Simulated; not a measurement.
## Quadrupolar parameters in TiTl2I6O18

The cell is a measured structure from the Crystallography Open Database (COD), ions relaxed with PBE at fixed cell.

```cif
data_TiTl2I6O18
_symmetry_space_group_name_H-M 'R-3:H'
_symmetry_Int_Tables_number 148
_cell_length_a 11.4167
_cell_length_b 11.4167
_cell_length_c 11.3953
_cell_angle_alpha 90.000
_cell_angle_beta 90.000
_cell_angle_gamma 120.000
loop_
_atom_site_label
_atom_site_type_symbol
_atom_site_symmetry_multiplicity
_atom_site_Wyckoff_symbol
_atom_site_fract_x
_atom_site_fract_y
_atom_site_fract_z
Ti Ti 3 b 0.0000 0.0000 0.5000
Tl Tl 6 c 0.0000 0.0000 0.8310
I I 18 f 0.3153 0.0498 0.3896
O10 O 18 f 0.1542 0.0583 0.3941
O16 O 18 f 0.3770 0.1379 0.5307
O22 O 18 f 0.3986 0.1911 0.2873
```

One atom of each set is listed; the run and its k-mesh use a cell of 27 atoms with edges of 7.61, 7.61, 7.61 Å.

The numbers come from a DFT calculation (PBE, plane waves and PAW, scalar-relativistic, 420 eV cutoff, Γ-centred 3×3×3 k-points, Fermi–Dirac smearing 0.02 eV).

Conventions: |V_zz| ≥ |V_yy| ≥ |V_xx|, η = (V_xx − V_yy)/V_zz, C_Q = eQV_zz/h.

49Ti: I = 7/2, Q = 247.0 mb; I-127: I = 5/2, Q = -688.2 mb; 17O: I = 5/2, Q = -25.58 mb. Q values from Pyykkö, Mol. Phys. 116, 1328 (2018).

(1) Which values are expected at the nuclei?

Results:

(1) 

```tsv
site	atoms	first shell	V_xx, V_yy, V_zz (10²¹ V/m²)	η	C_Q (MHz)
Ti	1	6 O at 1.96 Å	0.40, 0.40, -0.81	0.00	-4.82
Tl	2	9 O at 2.94–3.00 Å	-1.57, -1.57, 3.14	0.00	–
I	6	3 O at 1.83–1.89 Å	17.27, 33.8, -51.1	0.32	850
O10	6	1 I at 1.89 Å, 1 Ti at 1.96 Å, angle 137°; also 1 Tl at 2.99 Å	-5.57, -6.84, 12.41	0.10	-7.68
O16	6	1 I at 1.84 Å; also 1 I at 2.67 Å, 1 Tl at 2.94 Å	-5.89, -7.69, 13.58	0.13	-8.40
O22	6	1 I at 1.83 Å; also 1 I at 2.49 Å, 1 Tl at 3.00 Å	-6.21, -9.17, 15.38	0.19	-9.51
```

An axis of threefold or higher order runs through Ti and Tl, so V_zz lies along it and η is zero. At O16 and O22 V_zz points along its bond to I (within 6°) in each case. At I V_zz stands upright on the plane through its three neighbours (within 10°).

Tl has no stable isotope with a ground-state quadrupole moment in the table, so no C_Q is given.

Spin–orbit coupling is left out, which by the program's warning shifts gradients at and beside heavy atoms such as Tl by some per cent, and by up to a factor of two.

The relaxation (5 steps) took 2.5 min of wall time (4.9 min of CPU time) and 1.2 GiB at its peak, on 2 threads of Arm Neoverse N1 (aarch64; 36 cores open to the job, memory cap 5.0 GiB, no GPU), a shared host with a load of 1.0 a core.
